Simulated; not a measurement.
**Fe2OS2 as a free-standing sheet: computed properties**

Fe2OS2:
```xyz
5
Lattice="3.7597 0.0000 0.0000 0.0000 3.7597 0.0000 0.0000 0.0000 32.0000" Properties=species:S:1:pos:R:3 pbc="T T F"
O      0.0000     0.0000    16.0000
Fe     1.8798     0.0000    16.0000
Fe     0.0000     1.8798    16.0000
S      1.8798     1.8798    17.4762
S      1.8798     1.8798    14.5238
```
The run is spin-polarised; directions of the spins, atom by atom: 0 ↑ ↑ 0 0.
Free-standing layer in the xy plane with vacuum along z and no interaction between images.

Method: the unnamed program at the PBE level (PAW). Lattice and atoms are relaxed at this level; other levels are named.

### Structure

* **In-plane lattice**: a = 3.760 Å
* **Distance between the outermost nuclei**: 2.95 Å

### Electronic structure

- Electronic character = metallic
- Work function = 5.44 eV

### Magnetism

* **Magnetic order**: ferromagnetic
* **Net moment**: 0.80 μB per atom

Space group P4/mmm (V2Se2O-type). The layer was typed in or built on a layer type; whether it exists free-standing was not checked. Symmetry was held in the PBE relaxation; whether a distortion lowers the energy is not shown. The final state is ferromagnetic, chosen from 5 collinear starts compared on coarse meshes (ties went to the first, and starts can fall back to one state), not a proven ground state. No Hubbard U is applied. The compound may be a true metal, but semilocal functionals without U, or a wrong spin order, can also close a gap.

Potentials: the later of the program's two PAW sets.
